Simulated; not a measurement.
AlN:
```yaml
crystal:
  lattice:
    - [0.00000, 2.03528, 2.03528]
    - [2.03528, 0.00000, 2.03528]
    - [2.03528, 2.03528, 0.00000]
  atoms:
    - { symbol: Al, position: [0.00000, 0.00000, 0.00000] }
    - { symbol: N, position: [0.50000, 0.50000, 0.50000] }
```

Relaxed with PBE. Independent-particle spectrum: no excitons, no local fields, no scissors shift; 0.1 eV broadening; ε₁ of the summed bands alone.

Problem. Tabulate the dielectric function from plane-wave PAW PBE.

Solution. 

```tsv
E (eV)	ε₁ xx	ε₂ xx
0.0	5.27	0.00
0.5	5.28	0.00
1.0	5.32	0.00
1.5	5.38	0.00
2.0	5.48	0.00
2.5	5.60	0.00
3.0	5.77	0.00
3.5	5.99	0.00
4.0	6.28	0.00
4.5	6.67	0.00
5.0	7.22	0.00
5.5	8.16	0.28
6.0	8.86	0.66
6.5	10.11	0.96
7.0	13.61	1.74
7.5	12.91	8.05
8.0	11.76	10.78
8.5	9.28	15.29
9.0	-2.58	17.59
9.5	-3.76	9.11
10.0	-1.93	6.06
10.5	0.11	5.90
11.0	-0.63	5.94
11.5	1.76	4.95
12.0	-0.19	7.70
```

Problem. From ε at 5.9 eV (xx: 8.69 + 0.61i), find n, k, the normal reflectivity and the absorption coefficient.

Solution. n = 2.95, k = 0.103, R = 24 %, α = 2kE/ħc = 62000 cm⁻¹.

With all bands, ε∞ without local fields is 5.35. DFPT, with local fields, gives 5.19.

Space group Fm-3m (rock salt). This is a known high-pressure phase of the composition, computed here at zero pressure and temperature. The cell was relaxed with PBE under the symmetry of its start; phonons on a q-mesh show no instability.

Potentials: the later of the program's two PAW sets.
